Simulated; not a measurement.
An input:

Input:
```yaml
crystal:
  lattice:
    - [6.3582178159, 2.4176812484, 0.0]
    - [-6.3582178159, 2.4176812484, 0.0]
    - [-1.4180915517, 0.0, 5.3005229622]
  atoms:
    - { symbol: Nb, position: [0.1002484217, 0.3800185141, 0.2462449236] }
    - { symbol: Nb, position: [0.8997515783, 0.6199814859, 0.7537550764] }
    - { symbol: Nb, position: [0.3800185141, 0.1002484217, 0.2537550764] }
    - { symbol: Nb, position: [0.6199814859, 0.8997515783, 0.7462449236] }
    - { symbol: O, position: [0.1338539419, 0.7214823568, 0.1276906001] }
    - { symbol: O, position: [0.8661460581, 0.2785176432, 0.8723093999] }
    - { symbol: O, position: [0.7214823568, 0.1338539419, 0.3723093999] }
    - { symbol: O, position: [0.2785176432, 0.8661460581, 0.6276906001] }
    - { symbol: O, position: [0.9011738651, 0.9011738651, 0.75] }
    - { symbol: O, position: [0.0988261349, 0.0988261349, 0.25] }
    - { symbol: O, position: [0.5563959532, 0.337327262, 0.9707474616] }
    - { symbol: O, position: [0.4436040468, 0.662672738, 0.0292525384] }
    - { symbol: O, position: [0.337327262, 0.5563959532, 0.5292525384] }
    - { symbol: O, position: [0.662672738, 0.4436040468, 0.4707474616] }
kpoints:
  mp_grid: { grid: [6, 6, 5] }
  band_path:
    path:
      - [[0.0, 0.0, 0.0], [0.2887338363, 0.2887338363, 0.0]]  # Γ-C
      - [[-0.2887338363, 0.7112661637, 0.0], [-0.5, 0.5, 0.0], [0.0, 0.0, 0.0], [-0.5, 0.5, 0.5], [-0.2655332203, 0.7344667797, 0.5]]  # C_2-Y_2-Γ-M_2-D
      - [[0.2655332203, 0.2655332203, 0.5], [0.0, 0.0, 0.5], [0.0, 0.0, 0.0]]  # D_2-A-Γ
      - [[0.0, 0.5, 0.5], [0.0, 0.0, 0.0], [0.0, 0.5, 0.0]]  # L_2-Γ-V_2
      - [VBM, CBM]
    npoints: 7
basis: { xc_grid: 2 }
hamiltonian:
  xc: lda
  pseudopotentials: { kind: paw }
scf:
  n_extra_bands: 28
  convergence: { dr2_threshold: 0.0000000001 }
  occupations: { method: fixed }
checkpoint: { write: static.run }
output:
  forces: true
  stress: true
  eigenvalues: true
  cutoff_correction: 700 eV
  dos:
    e_range: [-15.0, 12.0]
    de: 0.05
    nscf_kmesh: { grid: [9, 9, 8] }
    projected: { site_lists: { cell: [Nb, O] } }
```

**Question.** How many symmetry operations and irreducible k-points will the run report?

**Answer.** 4 operations, 55 of 180 k-points.

**Question.** With a cutoff of 420 eV, how many plane waves at Γ?

**Answer.** 3193.

It took very roughly 14 core-minutes on shared server cores.

Space group C2/c. The first step of the workflow began from a Materials Project structure, measured or hypothetical; the Crystallography Open Database files this formula in space group No. 15, but the cells were not matched. Whether it is the stable phase at ambient conditions was not checked. The cell was relaxed with LDA under the symmetry of its start; its stability against distortions is not shown here. No spin polarisation was allowed.

Potentials: the later of the program's two PAW sets.

The program is a plane-wave DFT code.
